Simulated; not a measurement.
ScCuO2 in space group R-3m (No. 166; Sc on 3b, Cu on 3a, O on 6c), the unnamed program at the PBEsol level (PAW). The conduction-band minimum lies at L, with 3 equivalent valleys. Second derivatives d²E/dk² of the lowest band at one valley (eV·Å²), along Cartesian directions:

| direction | d²E/dk² |
|---|---|
| [100] | 8.021 |
| [010] | 17.52 |
| [001] | 10.20 |
| [110] | 12.77 |
| [101] | 9.109 |
| [011] | 4.432 |

Q: Find the principal effective masses, the density-of-states mass and the conductivity mass.

A: Off-diagonal terms follow from H_xy = H[110] − (H_xx + H_yy)/2, and m*/mₑ = 7.620 eV·Å² over each eigenvalue: 0.32, 0.95, 2.0. One valley's DOS mass (m₁m₂m₃)^(1/3) = 0.85, conductivity mass 3/(Σ 1/mᵢ) = 0.64 mₑ.

Q: What effective density of states Nc follows at 300 K for parabolic valleys?

A: Nc = 2.509e19 × 3 × (0.85)^(3/2) ≈ 5.9e19 cm⁻³.

The first step of the workflow began from a Materials Project structure, measured or hypothetical; the Crystallography Open Database files this formula in space group No. 166, but the cells were not matched. Its standing as an ambient phase is unchecked. The cell was relaxed with PBEsol under the symmetry of its start; whether a distortion lowers the energy is not shown. The run is not spin-polarised. No Hubbard U is applied.

Potentials: the later of the program's two PAW sets.

Edges and masses are those of Kohn–Sham bands, whose gap is no quasiparticle gap.
